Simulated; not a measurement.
A relaxed structure of Hf. Computed with r2SCAN (plane waves to 500 eV, PAW, scalar-relativistic).

```cif
data_Hf4
_chemical_formula_sum 'Hf4'
_space_group_name_H-M_alt 'P 1'
_space_group_IT_number 1
_cell_length_a 3.19266
_cell_length_b 3.19266
_cell_length_c 10.19832
_cell_angle_alpha 90.000
_cell_angle_beta 90.000
_cell_angle_gamma 120.000
loop_
_space_group_symop_operation_xyz
  'x, y, z'
loop_
_atom_site_label
_atom_site_type_symbol
_atom_site_fract_x
_atom_site_fract_y
_atom_site_fract_z
_atom_site_occupancy
Hf1 Hf 0.00000 0.00000 0.00000 1
Hf2 Hf 0.00000 0.00000 0.50000 1
Hf3 Hf 0.33333 0.66667 0.25000 1
Hf4 Hf 0.66667 0.33333 0.75000 1
```

Question: Determine the symmetry and give the standard cell with its independent sites.

Answer: Space group P6₃/mmc (No. 194); a = b = 3.193 Å, c = 10.198 Å, α = β = 90.00°, γ = 120.00°

| atom | site | symmetry | x | y | z |
|---|---|---|---|---|---|
| Hf | 2a | -3m. | 0.0000 | 0.0000 | 0.0000 |
| Hf | 2c | -6m2 | 0.3333 | 0.6667 | 0.2500 |

This is the AFLOW prototype A_hP4_194_ac (A3', as in La).

Question: Give the shortest distances between elements (the closest pairs, up to four, under 3.6 Å).

Answer: Hf–Hf 3.15 Å.

| Quantity | Result |
|---|---|
| Volume per atom | 22.51 Å³ |
| Band gap | zero (metallic) |
| Density of states at the Fermi level | about 1.0 states/eV/atom (0.05 eV Fermi–Dirac broadening, 17×17×5 k-mesh) |

No spin polarisation in the result.

The run could not lose the symmetry of its start; a randomly shaken copy of 8 atoms returns to this structure.

All atoms sit on sites fixed by symmetry, so only the cell could relax.

The relaxed structure here is a generated cell of Hf: the first start was made by placing the elements on the sites of a structure type, and the end was not matched to a known phase here, so it may be hypothetical. A known form of Hf has the same space group; whether the sites agree was not checked.
